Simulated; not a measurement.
### Question
K4Br2O in space group I4/mmm (No. 139; K on 4e, K on 4c, Br on 4e, O on 2a) is relaxed with plane-wave PAW HSE06. What lattice parameters of the conventional cell result?

### Answer
a = 5.180 Å, c = 16.631 Å.

### Question
Give the free coordinates with the occupied sites.

### Answer
In one choice of origin and axes:

```csv
atom,site,symmetry,x,y,z
K,4e,4mm,0.0000,0.0000,0.1537
K,4c,mmm.,0.0000,0.5000,0.0000
Br,4e,4mm,0.0000,0.0000,0.3549
O,2a,4/mmm,0.0000,0.0000,0.0000
```

### Question
Is it a metal or does it have a gap at this level?

### Answer
A gap of 2.20 eV, direct.

The workflow started from a Materials Project entry (that database holds measured and hypothetical structures alike); the Crystallography Open Database files this formula in space group No. 139, but the cells were not matched. Whether it is the stable phase at ambient conditions was not checked. Symmetry was held in the HSE06 relaxation; whether a distortion lowers the energy is not shown. The hybrid was solved on a coarse mesh, the path and, where they were found, the r²SCAN edge points; its band edges are the extreme levels among these. Scalar-relativistic: spin–orbit coupling is off unless named, which matters more the heavier the elements.

Potentials: the later of the program's two PAW sets.
